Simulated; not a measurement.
**Settings compared: La2HgGe2**

The input file (plane waves):

```yaml
crystal:
  lattice:
    - [0.0, 3.865755, 0.0]
    - [3.865755, 0.0, 0.0]
    - [1.932878, 1.932878, -7.528049]
  atoms:
    - { symbol: La, position: [0.325, 0.325, 0.35] }
    - { symbol: La, position: [0.675, 0.675, 0.65] }
    - { symbol: Ge, position: [0.147, 0.147, 0.706] }
    - { symbol: Ge, position: [0.853, 0.853, 0.294] }
    - { symbol: Hg, position: [0.0, 0.0, 0.0] }
  symmetry: { tolerance: 0.0003 }
kpoints:
  mp_grid: { grid: [5, 5, 5], shift: [0, 0, 0] }
magnetization:
  spin_polarized: false
scf:
  occupations: { method: cold, width: 0.2086 }
hamiltonian:
  pseudopotentials: { kind: paw }
  xc: pbe
basis:
  ecutwfc: 420
output:
  forces: true
  stress: true
  eigenvalues: true
relax:
  max_steps: 40
  cell: {}
```

The command:

```bash
dft run input.yaml --threads 1 --pin off --max-ram 2560MiB --backend cpu --events-out ev --progress --plain --runs-dir out
```

Origin of the cell: a known structure type with other elements, at an estimated volume, so it need not be a known compound.

Output of this run (shortened):

```
SCF iter   1: F=—  HF=-34901.134642 eV  Δρ=5.35e-3  dr2=5.68e-2
SCF iter   2: F=—  HF=-34901.130945 eV  S|Δr|=    0.00e0  Δρ=3.30e-3  dr2=5.18e-2  defer=28
SCF iter   3: F=—  HF=-34901.124214 eV  S|Δr|=    0.00e0  Δρ=1.28e-3  dr2=6.38e-3  defer=28
SCF iter   4: F=—  HF=-34901.123619 eV  S|Δr|=    0.00e0  Δρ=7.59e-4  dr2=9.18e-4  defer=28
SCF iter   5: F=—  HF=-34901.123339 eV  S|Δr|=    0.00e0  Δρ=1.70e-4  dr2=3.52e-5  defer=28
SCF iter   6: F=—  HF=-34901.123421 eV  S|Δr|=    0.00e0  Δρ=6.56e-5  dr2=5.65e-6
SCF iter   7: F=—  HF=-34901.123421 eV  S|Δr|=    0.00e0  Δρ=2.47e-5  dr2=1.01e-6
SCF iter   8: F=—  HF=-34901.123421 eV  S|Δr|=    0.00e0  Δρ=1.11e-5  dr2=1.27e-7
SCF iter   9: F=-34901.123421 eV  HF=-34901.123421 eV  S|Δr|=    0.00e0  Δρ=3.82e-6  dr2=1.66e-8
relax step   1: F+E_penalty+E_count = -34901.123421 eV  Δ(F+E_penalty+E_count) = +0.000e0 eV  max|allowed force component| = 2.279e0 eV/Å  Δτ_max = 0.0000 Å  P = +38.635 GPa  Ω = 112.500 Å³ […]
relax step   2: F+E_penalty+E_count = -34904.445908 eV  Δ(F+E_penalty+E_count) = -3.322e0 eV  max|allowed force component| = 1.641e0 eV/Å  Δτ_max = 0.0985 Å  P = +17.361 GPa  Ω = 129.471 Å³ […]
relax step   3: F+E_penalty+E_count = -34905.996233 eV  Δ(F+E_penalty+E_count) = -1.550e0 eV  max|allowed force component| = 9.014e-1 eV/Å  Δτ_max = 0.1892 Å  P = +5.666 GPa  Ω = 141.602 Å³ […]
relax step   4: F+E_penalty+E_count = -34906.290243 eV  Δ(F+E_penalty+E_count) = -2.940e-1 eV  max|allowed force component| = 3.665e-1 eV/Å  Δτ_max = 0.1948 Å  P = +0.532 GPa  Ω = 145.712 Å³ […]
relax step   5: F+E_penalty+E_count = -34906.306658 eV  Δ(F+E_penalty+E_count) = -1.642e-2 eV  max|allowed force component| = 1.538e-1 eV/Å  Δτ_max = 0.0280 Å  P = +0.119 GPa  Ω = 147.110 Å³ […]
relax step   6: F+E_penalty+E_count = -34906.309664 eV  Δ(F+E_penalty+E_count) = -3.006e-3 eV  max|allowed force component| = 9.090e-3 eV/Å  Δτ_max = 0.0172 Å  P = +0.059 GPa  Ω = 147.068 Å³ […]
relax step   7: F+E_penalty+E_count = -34906.309679 eV  Δ(F+E_penalty+E_count) = -1.500e-5 eV  max|allowed force component| = 6.332e-3 eV/Å  Δτ_max = 0.0009 Å  P = -0.025 GPa  Ω = 147.274 Å³ […]
relax step   8: F+E_penalty+E_count = -34906.350386 eV  Δ(F+E_penalty+E_count) = -4.071e-2 eV  max|allowed force component| = 5.719e-3 eV/Å  Δτ_max = 0.0000 Å  P = +0.542 GPa  Ω = 147.274 Å³  stress off target by 7.27e-1 GPa […]
relax step   9: F+E_penalty+E_count = -34906.354667 eV  Δ(F+E_penalty+E_count) = -4.282e-3 eV  max|allowed force component| = 9.325e-3 eV/Å  Δτ_max = 0.0143 Å  P = +0.125 GPa  Ω = 149.094 Å³ […]
relax step  10: F+E_penalty+E_count = -34906.354922 eV  Δ(F+E_penalty+E_count) = -2.544e-4 eV  max|allowed force component| = 3.712e-3 eV/Å  Δτ_max = 0.0096 Å  P = -0.010 GPa  Ω = 149.853 Å³ […]
relax step  11: F+E_penalty+E_count = -34906.355216 eV  Δ(F+E_penalty+E_count) = -2.938e-4 eV  max|allowed force component| = 3.754e-3 eV/Å  Δτ_max = 0.0000 Å  P = -0.015 GPa  Ω = 149.853 Å³  stress off target by 2.45e-2 GPa […]
SCF 11 converged in 7 iterations: F = -34906.355216 eV  dr2 = 1.63e-11
basis re-selected at this cell: Δ(F+E_penalty+E_count) = -2.938e-4 eV, ΔP = -0.005 GPa vs the last step (what re-selecting the basis moved, of the pressure what is left beyond the Pulay corre […]
SCF converged after 7 iterations
Stability not checked: this state was not tested for a lower state beside it, because cold or Methfessel-Paxton smearing, or corrected tetrahedra, fill the levels in a way that the test cannot read (fill_not_monotonic; […]
Free energy (F): -34906.355216 eV
Harris-Foulkes:  -34906.355216 eV  (|F-HF|=7.28e-12)
Internal energy: -34906.337450 eV  (E = F + TS)
E sigma→0 (E₀):  -34906.349294 eV
Entropy (-TS):   -0.017766 eV (-3.553 meV/atom)
Fermi energy:    9.921294 eV
--- Per-component energies (eV) ---
  E_band       = -837.666856
  E_kinetic    = 1208.426382
  E_local      = -9267.901844  (includes V_loc(G=0)·N_el)
  E_nonlocal   = 1095.257694
  E_hartree    = 4000.548661
  E_xc         = -650.457598
  E_vxc        = -686.783273  (∫ρ·V_xc dr)
  E_paw        = -24812.812029  (= ΣΔE_a)
  E_vpaw       = -1187.764721  (= ΣTr[D̂ρ^β])
  E_aug_tail   = 0.001575  (compensation charges beyond the density's cutoff)
  E_ewald      = -6479.400291
  E_smearing   = -0.017766  (= −TS)
  Σ components = -34906.355216   (vs F -34906.355216, Δ=0.00e0)
--- Forces (eV/Å), atoms counted from 1 ---
  atom   1  La     0.000000     0.000000    -0.001314
  atom   2  La    -0.000000    -0.000000     0.001314
  atom   3  Ge     0.000000     0.000000    -0.003754
  atom   4  Ge    -0.000000    -0.000000     0.003754
  atom   5  Hg     0.000000    -0.000000     0.000000
  max |Σ_I F_I| component: 3.47e-18 eV/Å
--- Stress (GPa, compression-positive) ---
       -0.010252       0.000000       0.000000
        0.000000      -0.010252       0.000000
        0.000000       0.000000      -0.024451
  P = ⅓ Tr σ = -0.0150 GPa (-0.150 kbar)
--- Relaxed structure (9 steps of the walk, 9 accepted, 2 SCFs on fresh bases) ---
  F+E_penalty+E_count = -34906.355216 eV   max|allowed force component| = 3.754e-3 eV/Å   (the final SCF, on the basis selected at the relaxed cell)
  cell:  # Å, volume = 149.8531 Å³
    - [-2.423e-15, 4.381204, 1.454e-7]
    - [4.381204, -2.423e-15, 1.454e-7]
    - [2.190602, 2.190602, -7.806902]
  atoms:
    - { symbol: La, position: [0.353347, 0.353347, 0.293306] }
    - { symbol: La, position: [0.646653, 0.646653, 0.706694] }
    - { symbol: Ge, position: [0.164014, 0.164014, 0.671972] }
    - { symbol: Ge, position: [0.835986, 0.835986, 0.328028] }
    - { symbol: Hg, position: [0.0, 0.0, 0.0] }
```

The same input was run again with these changes:

1. `scf.occupations.method` cold → gaussian; `scf.occupations.width` 0.2086 → 0.3; `hamiltonian.dispersion` default → d3bj
2. `scf.n_extra_bands` default → 2; `accuracy` default → medium; `basis.ecutrho_ratio` default → 6
3. `hamiltonian.hubbard` default → { sites: [{ species: La, l: f, u_eff: 2.0 }], double_counting: fll }; `scf.initial_density.chi_scale` default → 0.3; `accuracy` default → medium
4. `scf.mixing` default → { algorithm: anderson, beta: 0.001, ndim: 1 }; `scf.max_iter` default → 100

| run | end | SCF iterations | volume (Å³/atom) | max force component (eV/Å) | gap on mesh (eV) | moment (μB) | ΔE(σ→0) (meV/atom) |
| --- | --- | --- | --- | --- | --- | --- | --- |
| base | converged | 85 | 29.97 | 0.004 | – | – | 0 |
| 1 | converged | 87 | 28.05 | 0.000 | – | – | – |
| 2 | converged | 83 | 29.97 | 0.004 | – | – | 0.01 |
| 3 | converged | 94 | 30.13 | 0.001 | – | – | – |
| 4 | SCF not converged | 100 | – | – | – | – | – |

Energies are compared only where functional, datasets, charge and starting cell are the same.

Not properties of the system: run 1 (too coarse or loose: `scf.occupations.width` = 0.3).

Caveats of the base run: no dispersion correction, so spacings can come out too large where layers or molecules are weakly bound; no spin-orbit coupling, though heavy elements are present; the k mesh is coarse if the cell is a metal; the relaxation held the start's symmetry, so the end may be a saddle point; wide smearing.

The base run ran for 94 s on 1 thread of Arm Neoverse V1 (shared host), peak memory 0.47 GiB, from the program's own first density.
